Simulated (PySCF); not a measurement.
A molecule has these computed properties:

mean static polarisability (PBE/def2-TZVP, PySCF; gas phase, geometry PBE0-D3(BJ)/def2-SVP): 80.4 bohr³
orbital gap (r2SCAN/def2-TZVP, PySCF; gas phase, geometry PBE0-D3(BJ)/def2-SVP): 4.83 eV
highest occupied level (r2SCAN/def2-TZVP, PySCF; gas phase, geometry PBE0-D3(BJ)/def2-SVP): -7.64 eV
highest occupied level (PBE/def2-TZVP, PySCF; gas phase, geometry PBE0-D3(BJ)/def2-SVP): -7.32 eV
orbital gap (PBE/def2-TZVP, PySCF; gas phase, geometry PBE0-D3(BJ)/def2-SVP): 4.39 eV
dipole moment (r2SCAN/def2-TZVP, PySCF; gas phase, geometry PBE0-D3(BJ)/def2-SVP): 2.75 D
mean static polarisability (r2SCAN/def2-TZVP, PySCF; gas phase, geometry PBE0-D3(BJ)/def2-SVP): 78.3 bohr³
dipole moment (PBE/def2-TZVP, PySCF; gas phase, geometry PBE0-D3(BJ)/def2-SVP): 2.66 D

### Question
To which candidate do these values belong?
A) Cl4Sb+ (SMILES [Cl][Sb+]([Cl])([Cl])[Cl])
B) C5H6BF (SMILES C#CC(=C)B(C)F)
C) Br2FSb (SMILES [F][Sb]([Br])[Br])
D) H6BiBrSi2 (SMILES [SiH3][Bi]([SiH3])[Br])

### Answer
C, Br2FSb (SMILES [F][Sb]([Br])[Br]). The others differ: H6BiBrSi2 (SMILES [SiH3][Bi]([SiH3])[Br]) has orbital gap 3.07 eV (PBE/def2-TZVP, PySCF; gas phase, geometry B3LYP-D3(BJ)/def2-SVP) and highest occupied level -6.15 eV (PBE/def2-TZVP, PySCF; gas phase, geometry B3LYP-D3(BJ)/def2-SVP); Cl4Sb+ (SMILES [Cl][Sb+]([Cl])([Cl])[Cl]) has highest occupied level -13.61 eV (PBE/def2-TZVP, PySCF; gas phase, geometry r2SCAN-D4/def2-SVP) and orbital gap 2.98 eV (PBE/def2-TZVP, PySCF; gas phase, geometry r2SCAN-D4/def2-SVP); C5H6BF (SMILES C#CC(=C)B(C)F) has orbital gap 3.53 eV (PBE/def2-TZVP, PySCF) and highest occupied level -6.27 eV (PBE/def2-TZVP, PySCF).
